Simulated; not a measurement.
Structure from Materials Project entry mp-12754 (possibly hypothetical), not relaxed further.

ThPt: DFT, PBEsol, all-electron PAW with datasets made for the crystal, scalar-relativistic.

```yaml
crystal:
  lattice:
    - [1.9628198765, -5.6532280787, 0.0]
    - [1.9628198765, 5.6532280787, 0.0]
    - [0.0, 0.0, 4.44901241]
  atoms:
    - { symbol: Th, position: [0.86408608, 0.13591392, 0.25] }
    - { symbol: Th, position: [0.13591392, 0.86408608, 0.75] }
    - { symbol: Pt, position: [0.596136655, 0.403863345, 0.25] }
    - { symbol: Pt, position: [0.403863345, 0.596136655, 0.75] }
kpoints:
  mp_grid: { grid: [11, 11, 9] }
  band_path:
    path:
      - [0.0, 0.0, 0.0]
      - [-0.5, 0.5, 0.0]
      - [-0.2801375461, 0.7198624539, 0.0]
      - [0.2801375461, 0.2801375461, 0.0]
      - [0.0, 0.0, 0.0]
      - [0.0, 0.0, 0.5]
      - [0.2801375461, 0.2801375461, 0.5]
      - [-0.2801375461, 0.7198624539, 0.5]
      - [-0.5, 0.5, 0.5]
    npoints: 8
scf:
  occupations: { method: fermi_dirac, width: 0.05 }
hamiltonian:
  xc: pbesol
  pseudopotentials: { kind: all_electron, datasets: crystal }
output:
  forces: true
  stress: true
  eigenvalues: true
  efg: { contact_densities: true }
```

Output:

```
hamiltonian.pseudopotentials.datasets: crystal makes datasets for this crystal and solves the spheres of its atoms anew in each pass: cutoff 280.0 eV, the density's 1120.0 eV; for an error of 0.50 meV an atom under PBE, 2.0 meV for the cell; an energy difference from a run of another recipe may be off by several times the error for the cell, under r2SCAN by more, where some 0.1 meV an atom stays at smaller errors; Pt in spheres of 1.376 Å, 18 of its electrons in bands; Th in spheres of 1.376 Å, 12 of its electrons in bands
band count auto-derived: 55 (N_el = 60.0; filled up to band 30; 36 by the electrons, moments and atoms)
Pt, Th: output.efg is read without spin–orbit coupling, which moves field gradients at and beside such atoms by some per cent and up to a factor of two; PAW files take it under magnetization.noncollinear and magnetization.spin_orbit
Engine: dft
Pseudopotentials: kind: all_electron
Pseudopotential: Th, paw, valence charge 12, recommended cutoff 280 eV (normal), Koelling and Harmon's equation, gaussian nucleus
Pseudopotential: Pt, paw, valence charge 18, recommended cutoff 280 eV (normal), Koelling and Harmon's equation, gaussian nucleus
Functional definition: PBEsol
  exchange = pbesol_x
  correlation = pbesol_c
Crystal: 4 atoms, lattice volume = 98.735 Å³
Basis set: ecut = 280 eV, 1055 PW (Γ), exchange–correlation on 72×72×50 points (8 copies of the dense FFT grid, shifted against one another)
Bands: 55, of which v1, the nominal top of the filled ones, is band 30 counted from 1 (29 counted from 0)
Symmetry: 8 space group operations
Space group: Cmcm (ITA 63), of the structure as read, at distance tolerance 4.6e-5 Å
k-points: 180 of 1089
Non-local potential: Th, projectors of the file, l = 0: 2, l = 1: 2, l = 2: 1, l = 3: 2
Non-local potential: Pt, projectors of the file, l = 0: 2, l = 1: 2, l = 2: 2
PAW form: soft (Blöchl's): semilocal exchange-correlation on the pseudo side does not see the compensation charge
PAW one-centre angular grid: Th, 590 points (default); XC on its mesh's 1799 points in the sphere
PAW one-centre angular grid: Pt, 590 points (default); XC on its mesh's 1817 points in the sphere
Initial density: superposition of atomic densities (neutral atoms: chi_scale 0, normalization atom)
Initial wavefunctions: pseudopotential atomic-orbital guess
Functional: x = pbesol(κ = 0.804, μ = 0.12345679012345678), c = pbesol(β = 0.046)
iter 1 solved again at ethr=1.60e-2 eV; its pass at ethr=1.00e-1 eV (dr2=9.62e0 eV) is discarded
SCF iter   1: F=—  HF=-2439894.323086 eV  |F-HF|=—  |Δ(HF+E_count)|=         —  Δρ=9.49e-2  dr2=9.51e0  ethr=1.60e-2  ⟨swp⟩=2.0  Hψ=50332  notcnv=0
preconditioner: auto → Kerker (q_TF=auto, 2.511 Å⁻¹)  [metal: Δε(μ)=0.003 eV  Ē_g=11.547 eV  σ=0.050 eV  W_gap=0.02  n_scr=26 (ndim 8)  ℏωp=23.6 eV  f_vac=0.000  D(μ)=2.12/eV (n_scr^D=12)]
SCF iter   2: F=—  HF=-2439892.864039 eV  |F-HF|=—  |Δ(HF+E_count)|=    1.46e0  Δρ=5.10e-2  dr2=3.15e0  ethr=1.59e-2  ⟨swp⟩=2.0  Hψ=19800  notcnv=0
iter 3 solved again at ethr=2.56e-4 eV; its pass at ethr=5.25e-3 eV (dr2=1.53e-1 eV) is discarded
SCF iter   3: F=—  HF=-2439891.464720 eV  |F-HF|=—  |Δ(HF+E_count)|=    1.40e0  Δρ=9.89e-3  dr2=1.50e-1  ethr=2.56e-4  ⟨swp⟩=2.1  Hψ=48695  notcnv=0  defer=3
SCF iter   4: F=—  HF=-2439891.433708 eV  |F-HF|=—  |Δ(HF+E_count)|=   3.10e-2  Δρ=7.11e-3  dr2=7.51e-2  ethr=2.50e-4  ⟨swp⟩=3.1  Hψ=27047  notcnv=0
SCF iter   5: F=—  HF=-2439891.433551 eV  |F-HF|=—  |Δ(HF+E_count)|=   1.56e-4  Δρ=3.28e-3  dr2=1.20e-2  ethr=1.25e-4  ⟨swp⟩=2.9  Hψ=19647  notcnv=0
SCF iter   6: F=—  HF=-2439891.436613 eV  |F-HF|=—  |Δ(HF+E_count)|=   3.06e-3  Δρ=1.42e-3  dr2=2.49e-3  ethr=2.00e-5  ⟨swp⟩=2.0  Hψ=16110  notcnv=0  defer=1
SCF iter   7: F=—  HF=-2439891.436131 eV  |F-HF|=—  |Δ(HF+E_count)|=   4.82e-4  Δρ=2.23e-4  dr2=6.35e-5  ethr=4.15e-6  ⟨swp⟩=3.0  Hψ=16614  notcnv=0  defer=1
SCF iter   8: F=—  HF=-2439891.436134 eV  |F-HF|=—  |Δ(HF+E_count)|=   2.85e-6  Δρ=2.98e-4  dr2=1.52e-4  ethr=1.06e-7  ⟨swp⟩=3.2  Hψ=24249  notcnv=0
SCF iter   9: F=—  HF=-2439891.436114 eV  |F-HF|=—  |Δ(HF+E_count)|=   1.96e-5  Δρ=3.04e-5  dr2=1.13e-6  ethr=1.06e-7  ⟨swp⟩=2.9  Hψ=15901  notcnv=0
SCF iter  10: F=—  HF=-2439891.436114 eV  |F-HF|=—  |Δ(HF+E_count)|=   9.50e-8  Δρ=1.69e-5  dr2=3.40e-7  ethr=1.88e-9  ⟨swp⟩=3.8  Hψ=19436  notcnv=0
SCF iter  11: F=-2439891.436114 eV  HF=-2439891.436114 eV  |F-HF|=1.35e-8  |Δ(HF+E_count)|=   5.59e-8  Δρ=3.94e-6  dr2=2.85e-8  ethr=5.67e-10  ⟨swp⟩=2.0  Hψ=15448  notcnv=0
SCF 1 converged in 11 iterations: F = -2439891.436113 eV  dr2 = 2.85e-8
  Residual-converged pass: ⟨swp⟩=4.0  Hψ=22559  notcnv=0  max |occ|·‖R‖ = 6.6e-6 eV (tolerance 6.7e-6 eV)  dr2=2.85e-8  dr2_onsite=5.36e-9  max |Δocc| = 3.3e-9
  greatest PAW one-centre occupation: 0.999 electrons in one spin orbital (limit 2), on the Pt atom at site 3 (counted from 0), in its partial waves of l = 0
NSCF: frozen V_eff on 65 k-points
SCF converged after 11 iterations
Free energy (F): -2439891.436113 eV
Harris-Foulkes:  -2439891.436113 eV  (|F-HF|=1.35e-8)
Internal energy: -2439891.414009 eV  (E = F + TS)
E sigma→0 (E₀):  -2439891.425061 eV
Entropy (-TS):   -0.022103 eV (-5.526 meV/atom)
Past the cutoff: the bands carry plane waves up to 1.75 times it, of which those up to 1.5 times it add -0.000878 eV an atom, each by itself; the spheres take 0.000213 eV an atom off the energy for waves past 1.75 times it
By the cutoff:   a pressure is off by up to 0.006 GPa (1.2 times the spheres' own share and the shells' term, over an atom's volume, and 0.004 GPa: a bound that held against runs at twice the plane waves)
Past the cutoffs: a stress includes 0.0004 GPa for waves and charges beyond them, in addition to the slope of what the spheres take
In the spheres:  the bands' charges fall short by 7.2e-7 e at most (sound up to 1e-3)
Fermi energy:    22.601968 eV
--- Per-component energies (eV) ---
  The terms above E_closure are by the made datasets' own strengths, without shells solved beside the bands.
--- Forces (eV/Å), atoms counted from 1 ---
  atom   1  Th     0.00000000     0.01411023     0.00000000
  atom   2  Th     0.00000000    -0.01411023     0.00000000
  atom   3  Pt     0.00000000     0.02793023     0.00000000
  atom   4  Pt     0.00000000    -0.02793023     0.00000000
  max |Σ_I F_I| component: 0.00e0 eV/Å
--- Stress (GPa, compression-positive) ---
       -3.622830       0.000000       0.000000
        0.000000      -4.420491       0.000000
        0.000000       0.000000      -3.914702
  P = ⅓ Tr σ = -3.9860 GPa (-39.860 kbar)
--- PAW observables at the nuclei: V_zz in 10²¹ V/m², potentials from the cell's mean, atoms counted from 1 ---
  atom   1  Th V_zz =    -3.927099   η = 0.0968   by run symmetry: allowed
            electrostatic potential = -20420.349978 V   contact ρ = 31007283.696991 e/Å³
  atom   2  Th V_zz =    -3.927099   η = 0.0968   by run symmetry: allowed
            electrostatic potential = -20420.349978 V   contact ρ = 31007283.696991 e/Å³
  atom   3  Pt V_zz =   +17.383803   η = 0.7929   by run symmetry: allowed
            electrostatic potential = -16119.721083 V   contact ρ = 12062558.018917 e/Å³
  atom   4  Pt V_zz =   +17.383803   η = 0.7929   by run symmetry: allowed
            electrostatic potential = -16119.721083 V   contact ρ = 12062558.018917 e/Å³
--- Band table (eV; the first three rows and the last of 180) ---
  k-point 0: bands = ["-76.3146", "-76.3128", "-30.5257", "-30.4943", "-30.4842", "-30.4784", "-30.4695", "-30.4395", "-17.1179", "-17.0333", "4.4579", "4.7630", "5.1707", "5.2692", "5.3035", "5.4032", "15.3931", "17.1798", "17.5303", "17.6395", "17.6566", "17.9295", "18.5087", "18.6890", "19.2254", "19.4793", "19.5405", "19.9189", "23.1306", "23.1628", "23.6734", "23.7633", "23.9552", "24.1067", "24.3479", "24.4068", "24.4455", "24.4830", "24.6090", "24.8808", "25.1451", "25.1515", "25.2302", "25.2855", "25.3302", "25.3620", "25.7372", "26.2229", "27.3827", "27.8382"]
  k-point 1: bands = ["-76.3146", "-76.3128", "-30.5253", "-30.4967", "-30.4840", "-30.4785", "-30.4673", "-30.4400", "-17.1142", "-17.0347", "4.4855", "4.7410", "5.1688", "5.2112", "5.2934", "5.3745", "15.5851", "17.2692", "17.4620", "17.7205", "17.8842", "18.0189", "18.5275", "18.7870", "19.2163", "19.5101", "19.5453", "19.8004", "22.9283", "23.2168", "23.5876", "23.6173", "23.9178", "24.0012", "24.0614", "24.5076", "24.5220", "24.5359", "24.5855", "24.8282", "25.1134", "25.2142", "25.2412", "25.2834", "25.3015", "25.3419", "25.7585", "26.0439", "27.3875", "27.5391"]
  k-point 2: bands = ["-76.3144", "-76.3130", "-30.5241", "-30.5021", "-30.4834", "-30.4790", "-30.4623", "-30.4414", "-17.1042", "-17.0393", "4.5653", "4.6914", "5.0641", "5.1654", "5.2665", "5.2915", "16.1110", "17.4330", "17.5682", "17.9403", "18.2418", "18.2713", "18.6005", "19.0252", "19.1982", "19.4236", "19.4902", "19.7915", "22.3218", "23.2657", "23.2832", "23.3423", "23.4585", "23.8998", "24.1005", "24.3971", "24.5060", "24.5946", "24.6917", "24.7612", "25.0378", "25.1722", "25.2794", "25.2837", "25.2980", "25.3668", "25.7443", "25.8237", "26.9864", "27.3192"]
  k-point 179: bands = ["-76.3139", "-76.3135", "-30.5188", "-30.5142", "-30.4816", "-30.4806", "-30.4512", "-30.4470", "-17.0663", "-17.0639", "4.3171", "4.3445", "5.1700", "5.2166", "5.2825", "5.3033", "18.1705", "18.2734", "18.3595", "18.4686", "18.5285", "18.6968", "18.8431", "18.9027", "19.0861", "19.2724", "19.3642", "19.4393", "20.6923", "21.1525", "23.4098", "23.4359", "23.4390", "23.5055", "24.1790", "24.4603", "24.6543", "24.7534", "24.7867", "24.7971", "25.0558", "25.1434", "25.3708", "25.4167", "25.4375", "25.4704", "25.6856", "25.7643", "25.8835", "25.9852"]
```

A run of the calculation behind this (4 atoms in its input) took 4.5 min of wall time on one thread (processor not recorded). The program was a development build.
